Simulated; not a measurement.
Input:

Input:
```yaml
crystal:
  lattice:
    - [3.3882141712, 0.0, 0.0]
    - [-1.6941070856, 2.9342795457, 0.0]
    - [0.0, 0.0, 5.2682]
  atoms:
    - { symbol: Cd, position: [0.3333333333, 0.6666666667, 0.0] }
    - { symbol: O, position: [0.3333333333, 0.6666666667, 0.385] }
    - { symbol: Mg, position: [0.6666666667, 0.3333333333, 0.5] }
    - { symbol: O, position: [0.6666666667, 0.3333333333, 0.885] }
kpoints:
  mp_grid: { grid: [8, 8, 5] }
basis: { xc_grid: 2 }
hamiltonian:
  xc: pbesol
  pseudopotentials: { paw: { folder: ./paw }, kind: paw }
scf:
  occupations: { method: gaussian, width: 0.05 }
relax:
  f_tol: 0.02
  max_steps: 150
  cell: {}
output: { eigenvalues: true }
```

Output (shortened):

```
Pseudopotential: Cd, paw, valence charge 20
Pseudopotential: O, paw, valence charge 6
Pseudopotential: Mg, paw, valence charge 10
Functional definition: PBEsol
Crystal: 4 atoms, lattice volume = 52.376 Å³
Basis set: ecut = 420 eV, 1049 PW (Γ), exchange–correlation on 48×48×72 points (8 copies of the dense FFT grid, shifted against one another)
Bands: 26, of which v1, the nominal top of the filled ones, is band 21 counted from 1 (20 counted from 0)
Symmetry: 6 space group operations
Space group: P3m1 (ITA 156), of the structure as read, at distance tolerance 3.7e-5 Å
k-points: 40 of 320 (time reversal used)
SCF 1 converged in 9 iterations: F = -11219.461714 eV  dr2 = 6.93e-9
relax step   1: F+E_penalty+E_count = -11219.46171378 eV  Δ(F+E_penalty+E_count) = +0.000e0 eV  max|allowed force component| = 2.711e0 eV/Å  Δτ_max = 0.0000 Å  P = +12.932 GPa  Ω = 52.376 Å³  (9 SCF iters, dr2 threshold 1.00e-7 eV, accepted)
Crystal: 4 atoms, lattice volume = 55.670 Å³
Basis set: ecut = 420 eV, 1087 PW (Γ), exchange–correlation on 48×48×72 points (8 copies of the dense FFT grid, shifted against one another)
SCF 2 converged in 8 iterations: F = -11219.879030 eV  dr2 = 3.21e-8
relax step   2: F+E_penalty+E_count = -11219.87902975 eV  Δ(F+E_penalty+E_count) = -4.173e-1 eV  max|allowed force component| = 6.962e-1 eV/Å  Δτ_max = 0.0973 Å  P = +1.121 GPa  Ω = 55.670 Å³  energy of the carried Pulay correction = -5.798e-3 eV  (8 SCF …
Crystal: 4 atoms, lattice volume = 56.169 Å³
Basis set: ecut = 420 eV, 1099 PW (Γ), exchange–correlation on 48×48×72 points (8 copies of the dense FFT grid, shifted against one another)
SCF 3 converged in 7 iterations: F = -11219.917826 eV  dr2 = 1.70e-7
relax step   3: F+E_penalty+E_count = -11219.91782645 eV  Δ(F+E_penalty+E_count) = -3.880e-2 eV  max|allowed force component| = 1.956e-1 eV/Å  Δτ_max = 0.0507 Å  P = -0.697 GPa  Ω = 56.169 Å³  energy of the carried Pulay correction = -6.646e-3 eV  (7 SCF …
Crystal: 4 atoms, lattice volume = 55.804 Å³
SCF 4 converged in 7 iterations: F = -11219.925800 eV  dr2 = 3.97e-8
relax step   4: F+E_penalty+E_count = -11219.92580022 eV  Δ(F+E_penalty+E_count) = -7.974e-3 eV  max|allowed force component| = 7.409e-2 eV/Å  Δτ_max = 0.0220 Å  P = -0.090 GPa  Ω = 55.804 Å³  energy of the carried Pulay correction = -6.025e-3 eV  (7 SCF …
Crystal: 4 atoms, lattice volume = 55.748 Å³
SCF 5 converged in 5 iterations: F = -11219.926315 eV  dr2 = 3.22e-7
relax step   5: F+E_penalty+E_count = -11219.92631522 eV  Δ(F+E_penalty+E_count) = -5.150e-4 eV  max|allowed force component| = 2.448e-2 eV/Å  Δτ_max = 0.0055 Å  P = -0.059 GPa  Ω = 55.748 Å³  energy of the carried Pulay correction = -5.930e-3 eV  (5 SCF …
Crystal: 4 atoms, lattice volume = 55.716 Å³
SCF 6 converged in 6 iterations: F = -11219.926428 eV  dr2 = 8.03e-9
relax step   6: F+E_penalty+E_count = -11219.92642843 eV  Δ(F+E_penalty+E_count) = -1.132e-4 eV  max|allowed force component| = 4.670e-3 eV/Å  Δτ_max = 0.0023 Å  P = -0.014 GPa  Ω = 55.716 Å³  energy of the carried Pulay correction = -5.877e-3 eV  (6 SCF …
Crystal: 4 atoms, lattice volume = 55.716 Å³
Basis set: ecut = 420 eV, 1099 PW (Γ), exchange–correlation on 48×48×80 points (8 copies of the dense FFT grid, shifted against one another)
SCF 7 converged in 7 iterations: F = -11219.937334 eV  dr2 = 2.71e-11
relax step   7: F+E_penalty+E_count = -11219.93733387 eV  Δ(F+E_penalty+E_count) = -1.091e-2 eV  max|allowed force component| = 7.514e-3 eV/Å  Δτ_max = 0.0000 Å  P = +0.304 GPa  Ω = 55.716 Å³  stress off target by 5.60e-1 GPa  SCF on the basis re-selected at …
Crystal: 4 atoms, lattice volume = 55.868 Å³
SCF 8 converged in 5 iterations: F = -11219.937402 eV  dr2 = 3.27e-7
relax step   8: F+E_penalty+E_count = -11219.93740166 eV  Δ(F+E_penalty+E_count) = -6.778e-5 eV  max|allowed force component| = 7.046e-3 eV/Å  Δτ_max = 0.0033 Å  P = -0.043 GPa  Ω = 55.868 Å³  energy of the carried Pulay correction = -2.705e-4 eV  (5 SCF …
Crystal: 4 atoms, lattice volume = 55.842 Å³
SCF 9 converged in 5 iterations: F = -11219.937454 eV  dr2 = 2.41e-9
relax step   9: F+E_penalty+E_count = -11219.93745420 eV  Δ(F+E_penalty+E_count) = -5.255e-5 eV  max|allowed force component| = 2.865e-4 eV/Å  Δτ_max = 0.0006 Å  P =  0.000 GPa  Ω = 55.842 Å³  energy of the carried Pulay correction = -2.246e-4 eV  (5 SCF …
Crystal: 4 atoms, lattice volume = 55.842 Å³
SCF 10 converged in 5 iterations: F = -11219.937682 eV  dr2 = 2.77e-11
relax step  10: F+E_penalty+E_count = -11219.93768250 eV  Δ(F+E_penalty+E_count) = -2.283e-4 eV  max|allowed force component| = 3.331e-4 eV/Å  Δτ_max = 0.0000 Å  P = +0.002 GPa  Ω = 55.842 Å³  stress off target by 1.59e-2 GPa  SCF on the basis re-selected at …
SCF converged after 5 iterations
Stability not checked: this state was not tested for a lower state beside it, because too few of the mixer's solves of this state at the end of the SCF gave a …
Free energy (F): -11219.937682 eV
Harris-Foulkes:  -11219.937682 eV  (|F-HF|=2.00e-11)
Internal energy: -11219.937682 eV  (E = F + TS)
E sigma→0 (E₀):  -11219.937682 eV
Fermi energy:    7.886940 eV
--- Per-component energies (eV) ---
  E_band       = -783.823299
  E_kinetic    = 848.017643
  E_local      = -5747.969261  (includes V_loc(G=0)·N_el)
  E_nonlocal   = 425.507259
  E_hartree    = 2393.794810
  E_xc         = -323.817975
  E_vxc        = -412.068047  (∫ρ·V_xc dr)
  E_paw        = -4633.279024  (= ΣΔE_a)
  E_vpaw       = -684.902158  (= ΣTr[D̂ρ^β])
  E_aug_tail   = 0.001663  (compensation charges beyond the density's cutoff)
  E_ewald      = -4182.664197
  E_core_change = 0.471399  (= ΣΔE_core)
  E_smearing   =  0.000000  (= −TS)
  E_closure    = 0.000000  (closes the sum)
  Σ components = -11219.937682   (vs F -11219.937682, Δ=0.00e0)
--- Forces (eV/Å), atoms counted from 1 ---
  atom   1  Cd     0.00000000     0.00000000    -0.00033262
  atom   2  O      0.00000000     0.00000000     0.00007207
  atom   3  Mg     0.00000000     0.00000000     0.00015483
  atom   4  O      0.00000000     0.00000000     0.00010750
  max |Σ_I F_I| component: 1.78e-6 eV/Å
--- Stress (GPa, compression-positive) ---
       -0.005045       0.000000       0.000000
        0.000000      -0.005045       0.000000
        0.000000       0.000000       0.015865
  P = ⅓ Tr σ = 0.0019 GPa (0.019 kbar)
--- Band table (eV; the first three rows and the last of 40) ---
  k-point 0: bands = ["-92.4008", "-64.9545", "-53.5297", "-53.5297", "-53.4993", "-31.9199", "-31.8930", "-31.8930", "-9.3274", "-8.7956", "0.6864", "0.6864", "0.9471", "1.5015", "1.5015", "3.2446", "6.1198", "6.1198", "6.9947", "7.4999", "7.4999", "8.2718", …
  k-point 1: bands = ["-92.4008", "-64.9545", "-53.5297", "-53.5297", "-53.4993", "-31.9199", "-31.8930", "-31.8930", "-9.2867", "-8.8364", "0.6859", "0.6859", "0.8367", "1.4986", "1.4986", "3.4612", "6.1432", "6.1432", "6.5068", "7.4828", "7.4828", "8.9362", …
  k-point 2: bands = ["-92.4008", "-64.9545", "-53.5297", "-53.5297", "-53.4993", "-31.9200", "-31.8930", "-31.8930", "-9.1965", "-8.9267", "0.6836", "0.6850", "0.6850", "1.4938", "1.4938", "3.8290", "5.9579", "6.1827", "6.1827", "7.4543", "7.4543", "9.9718", …
  k-point 39: bands = ["-92.4003", "-64.9534", "-53.5381", "-53.5354", "-53.4981", "-31.9176", "-31.9094", "-31.9023", "-8.8476", "-8.6309", "0.7896", "1.0886", "1.3247", "1.4420", "1.8508", "3.8774", "4.4883", "5.0321", "5.6971", "6.1973", "6.4470", …
--- Relaxed structure (8 steps of the walk, 8 accepted, 2 SCFs on fresh bases) ---
  F+E_penalty+E_count = -11219.93768250 eV   max|allowed force component| = 3.331e-4 eV/Å   (the final SCF, on the basis selected at the relaxed cell)
  cell:  # Å, volume = 55.8419 Å³
    - [3.3959407699248048, 2.859415940062166e-19, -7.975136322797106e-18]
    - [-1.6979703849624024, 2.9409709765021663, 3.9875681613985504e-18]
    - [-1.2400223555240709e-17, 0.0, 5.591260070787479]
  atoms:
    - { symbol: Cd, position: [0.3333333333333333, 0.6666666666666666, 0.012271809056662149] }
    - { symbol: O, position: [0.3333333333333333, 0.6666666666666666, 0.40431295395363787] }
    - { symbol: Mg, position: [0.6666666666666666, 0.3333333333333333, 0.5018462053393741] }
    - { symbol: O, position: [0.6666666666666666, 0.3333333333333333, 0.8515690316503258] }
```

Cost: about 40 core-seconds (a rough figure) on shared cores.

The start of the workflow was typed in or built on a structure type; neither database checked (COD, Materials Project) lists it. Whether it is the stable phase at ambient conditions was not checked. Symmetry was held in the PBEsol relaxation; its stability against distortions is not shown here. Scalar-relativistic: spin–orbit coupling is off unless named, which matters more the heavier the elements.

Potentials: the earlier of the program's two PAW sets. The files were generated under PBE; for other functionals the program regenerates the frozen cores, and for LDA and PBEsol the local potential too.

The program is a plane-wave DFT code.
